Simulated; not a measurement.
Input file for the program:

Input:
```yaml
crystal:
  lattice:
    - [2.120341566, -6.2715483676, 0.0]
    - [2.120341566, 6.2715483676, 0.0]
    - [0.0, 0.0, 4.548160123]
  atoms:
    - { symbol: In, position: [0.3856602453, 0.6143397547, 0.75] }
    - { symbol: In, position: [0.6143397547, 0.3856602453, 0.25] }
    - { symbol: Cl, position: [0.8377157332, 0.1622842668, 0.25] }
    - { symbol: Cl, position: [0.1622842668, 0.8377157332, 0.75] }
kpoints:
  mp_grid: { grid: [7, 7, 6] }
  band_path:
    path:
      - [[0.0, 0.0, 0.0], [-0.5, 0.5, 0.0], [-0.2785760443, 0.7214239557, 0.0]]  # Γ-Y-C_0
      - [[0.2785760443, 0.2785760443, 0.0], [0.0, 0.0, 0.0], [0.0, 0.0, 0.5], [0.2785760443, 0.2785760443, 0.5]]  # Σ_0-Γ-Z-A_0
      - [[-0.2785760443, 0.7214239557, 0.5], [-0.5, 0.5, 0.5], [-0.5, 0.5, 0.0]]  # E_0-T-Y
      - [[0.0, 0.0, 0.0], [0.0, 0.5, 0.0], [0.0, 0.5, 0.5], [0.0, 0.0, 0.5], [-0.5, 0.5, 0.5]]  # Γ-S-R-Z-T
      - [VBM, CBM]
    npoints: 10
hamiltonian:
  xc: r2scan
  dispersion: d4
  pseudopotentials: { kind: paw }
scf:
  n_extra_bands: 8
  convergence: { dr2_threshold: 0.0000000001 }
  occupations: { method: fixed }
checkpoint: { write: static.run }
output:
  forces: true
  stress: true
  eigenvalues: true
  cutoff_correction: 700 eV
  dos:
    e_range: [-15.0, 12.0]
    de: 0.05
    nscf_kmesh: { grid: [11, 11, 9] }
    projected: { site_lists: { cell: [Cl, In] } }
```

Output (shortened):

```
Pseudopotential: In, paw, valence charge 13
Pseudopotential: Cl, paw, valence charge 7
Functional definition: r2SCAN
Crystal: 4 atoms, lattice volume = 120.961 Å³
Basis set: ecut = 500 eV, 3109 PW (Γ), exchange–correlation on 200×200×144 points (64 copies of the dense FFT grid, shifted against one another)
Bands: 28, of which v1, the nominal top of the filled ones, is band 20 counted from 1 (19 counted from 0)
Symmetry: 8 space group operations
Space group: Cmcm (ITA 63), of the structure as read, at distance tolerance 4.9e-5 Å
k-points: 64 of 294
SCF iter   1: F=—  HF=-13394.952846 eV  |F-HF|=—  |Δ(HF+E_count)|=         —  Δρ=5.76e-3  dr2=2.76e-2  dr2_τ=2.64e-3  ethr=1.77e-3  ⟨swp⟩=5.0  Hψ=6774  notcnv=0  defer=379
preconditioner: auto → Resta (q_TF=auto, 2.269 Å⁻¹)
SCF iter   2: F=—  HF=-13394.961415 eV  |F-HF|=—  |Δ(HF+E_count)|=   8.57e-3  Δρ=2.21e-3  dr2=3.63e-3  dr2_τ=2.65e-4  ethr=6.89e-5  ⟨swp⟩=2.1  Hψ=3569  notcnv=0  defer=383
SCF iter   3: F=—  HF=-13394.962067 eV  |F-HF|=—  |Δ(HF+E_count)|=   6.53e-4  Δρ=7.86e-4  dr2=5.46e-4  dr2_τ=2.79e-5  ethr=9.07e-6  ⟨swp⟩=3.0  Hψ=2906  notcnv=0  defer=384
SCF iter   4: F=—  HF=-13394.962233 eV  |F-HF|=—  |Δ(HF+E_count)|=   1.65e-4  Δρ=9.65e-5  dr2=1.25e-5  dr2_τ=1.90e-6  ethr=1.36e-6  ⟨swp⟩=3.0  Hψ=2942  notcnv=0  defer=384
SCF iter   5: F=—  HF=-13394.962239 eV  |F-HF|=—  |Δ(HF+E_count)|=   6.28e-6  Δρ=4.11e-5  dr2=1.46e-6  dr2_τ=9.63e-8  ethr=3.13e-8  ⟨swp⟩=2.0  Hψ=2778  notcnv=0  defer=187
SCF iter   6: F=—  HF=-13394.962273 eV  |F-HF|=—  |Δ(HF+E_count)|=   3.42e-5  Δρ=8.26e-6  dr2=8.82e-8  dr2_τ=1.46e-8  ethr=3.66e-9  ⟨swp⟩=2.3  Hψ=2868  notcnv=0  defer=172
SCF iter   7: F=—  HF=-13394.962273 eV  |F-HF|=—  |Δ(HF+E_count)|=   3.40e-8  Δρ=2.52e-6  dr2=9.38e-9  dr2_τ=3.94e-10  ethr=2.20e-10  ⟨swp⟩=2.0  Hψ=2866  notcnv=0  defer=173
SCF iter   8: F=—  HF=-13394.962273 eV  |F-HF|=—  |Δ(HF+E_count)|=   2.74e-9  Δρ=4.43e-7  dr2=3.63e-10  dr2_τ=1.58e-11  ethr=2.34e-11  ⟨swp⟩=2.3  Hψ=2665  notcnv=0  defer=173
SCF iter   9: F=-13394.962273 eV  HF=-13394.962273 eV  |F-HF|=9.09e-12  |Δ(HF+E_count)|=  1.24e-10  Δρ=1.11e-7  dr2=1.85e-11  dr2_τ=2.42e-12  ethr=1.00e-12  ⟨swp⟩=11.8  Hψ=11351  notcnv=0
WARN: dispersion: an atom stands within reach of a switch of its C6 between two reference coordination numbers of its element …
SCF 1 converged in 9 iterations: F = -13394.962273 eV  dr2 = 1.85e-11
NSCF: frozen V_eff on 52 k-points
NSCF: frozen V_eff on 52 k-points
NSCF: frozen V_eff on 52 k-points
NSCF: frozen V_eff on 52 k-points
NSCF: frozen V_eff on 8 k-points
NSCF: frozen V_eff on 11 k-points
NSCF: frozen V_eff on 22 k-points
NSCF: frozen V_eff on 7 k-points
NSCF: frozen V_eff on 12 k-points
NSCF: frozen V_eff on 18 k-points
NSCF: frozen V_eff on 16 k-points
NSCF: frozen V_eff on 13 k-points
NSCF: frozen V_eff on 10 k-points
NSCF: frozen V_eff on 18 k-points
NSCF: frozen V_eff on 17 k-points
NSCF: frozen V_eff on 5 k-points
NSCF: frozen V_eff on 4 k-points
NSCF: frozen V_eff on 125 k-points
NSCF: frozen V_eff on 180 k-points
SCF converged after 9 iterations
Free energy (F): -13394.962273 eV
Harris-Foulkes:  -13394.962273 eV  (|F-HF|=9.09e-12)
Internal energy: -13394.962273 eV  (E = F + TS)
E sigma→0 (E₀):  -13394.962273 eV
Estimated correction to a cutoff of 700 eV: -0.002516 eV
Fermi energy:    4.704014 eV
--- Per-component energies (eV) ---
  E_band       = -213.589407
  E_kinetic    = 797.736449
  E_local      = -3107.544030  (includes V_loc(G=0)·N_el)
  E_nonlocal   = 789.159048
  E_hartree    = 1178.585436
  E_xc         = -611.763405
  E_vxc        = -484.208151  (∫ρ·V_xc dr)
  E_paw        = -9688.816246  (= ΣΔE_a)
  E_vpaw       = -595.163568  (= ΣTr[D̂ρ^β])
  E_aug_tail   = 0.000090  (compensation charges beyond the density's cutoff)
  E_vtau       = 29.259793  (kinetic-family band-sum trace: ∫τ·v_τ [+ j·A + Jᵃ·Aᵃ] dr)
  E_ewald      = -2753.588130
  E_disp       = -0.389763  (pairwise vdW)
  E_core_change = 1.658278  (= ΣΔE_core)
  E_smearing   =  0.000000  (= −TS)
  E_closure    = 0.000000  (closes the sum)
  Σ components = -13394.962273   (vs F -13394.962273, Δ=0.00e0)
  [band-id]    e_kinetic+e_local+e_nonlocal+2·e_hartree+e_vxc+e_vpaw+e_augmentation_tail+e_vtau = -213.589496   (vs E_band -213.589407, Δ=-8.90e-5)
--- Forces (eV/Å), atoms counted from 1 ---
  atom   1  In     0.00000000    -0.00101602     0.00000000
  atom   2  In     0.00000000     0.00101602     0.00000000
  atom   3  Cl     0.00000000     0.00037933     0.00000000
  atom   4  Cl     0.00000000    -0.00037933     0.00000000
  max |Σ_I F_I| component: 2.78e-17 eV/Å
--- Stress (GPa, compression-positive) ---
       -0.000643       0.000000       0.000000
        0.000000      -0.003024       0.000000
        0.000000       0.000000      -0.001269
  P = ⅓ Tr σ = -0.0016 GPa (-0.016 kbar)
--- Band table (eV; the first three rows and the last of 64) ---
  k-point 0: bands = ["-11.1985", "-10.9491", "-9.6593", "-9.6414", "-9.6410", "-9.6136", "-9.6028", "-9.5936", "-9.5800", "-9.5788", "-9.5267", "-9.3748", "0.2666", "0.2948", "0.6882", "0.7848", "1.2152", "1.6810", "1.7924", "3.7805", "8.5987", "9.4844", …
  k-point 1: bands = ["-11.1643", "-10.9472", "-9.6570", "-9.6467", "-9.6296", "-9.6184", "-9.6104", "-9.5885", "-9.5781", "-9.5772", "-9.5291", "-9.3931", "-0.1818", "0.1687", "0.3944", "1.1745", "1.2978", "1.8112", "2.2536", "3.8306", "8.4582", "8.8000", …
  k-point 2: bands = ["-11.0822", "-10.9555", "-9.6523", "-9.6481", "-9.6260", "-9.6214", "-9.6128", "-9.5824", "-9.5793", "-9.5764", "-9.5241", "-9.4397", "-0.6400", "-0.4442", "0.7270", "1.3592", "1.5020", "1.8157", "3.0571", "3.8979", "7.5647", "8.4684", …
  k-point 63: bands = ["-10.9860", "-10.9860", "-9.6386", "-9.6386", "-9.6217", "-9.6217", "-9.5839", "-9.5839", "-9.5793", "-9.5793", "-9.5345", "-9.5345", "-1.0310", "-1.0310", "1.6700", "1.6700", "1.6955", "1.6955", "3.8113", "3.8113", "7.0352", "7.0352", …
```

Cost: very roughly 2.1 core-minutes on shared cores.

The first step of the workflow began from a Materials Project structure, measured or hypothetical; the Crystallography Open Database copy checked does not list it. COD files the formula under space group No. 198, so this cell is another polymorph or a model. Whether it is the stable phase at ambient conditions was not checked. Symmetry was held in the r²SCAN+D4 relaxation; its stability against distortions is not shown here. Spin–orbit coupling is left out wherever it is not named.

Potentials: the later of the program's two PAW sets.

The program is a plane-wave DFT code.
